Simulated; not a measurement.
Sc4N3O in space group Pm-3m (No. 221; Sc on 3c, Sc on 1a, O on 1b, N on 3d), DFT-PBEsol with PAW potentials, all energies at zero smearing, with the estimated change up to a 700 eV cutoff added, with one set of potentials and settings (totals compare only within such a set). Cell of 8 atoms (4 Sc, 1 O, 3 N): -10158.421 eV.

| element | reference phase | E (eV/atom) |
|---|---|---|
| Sc | P6_3/mmc, 2 atoms in the cell | -2111.3717 |
| O | C2/m, 4 atoms in the cell, spin-polarised | -558.3609 |
| N | Pa-3, 8 atoms in the cell | -378.4910 |

Formation energy per atom, worked out: (-10158.421 − 4×(-2111.3717) − 1×(-558.3609) − 3×(-378.4910))/8 = -2.387 eV/atom (-230 kJ per mol of atoms), at 0 K, without zero-point energy or fitted corrections.

The start of the workflow was typed in or built on a structure type; neither database checked (COD, Materials Project) lists it. Its standing as an ambient phase is unchecked. Symmetry was held in the PBEsol relaxation; its stability against distortions is not shown here. The run is not spin-polarised. The references are the lowest solids computed at this level, not always the standard phases (solids in place of the gases).

Potentials: the earlier of the program's two PAW sets. The files were generated under PBE; for other functionals the program regenerates the frozen cores, and for LDA and PBEsol the local potential too.
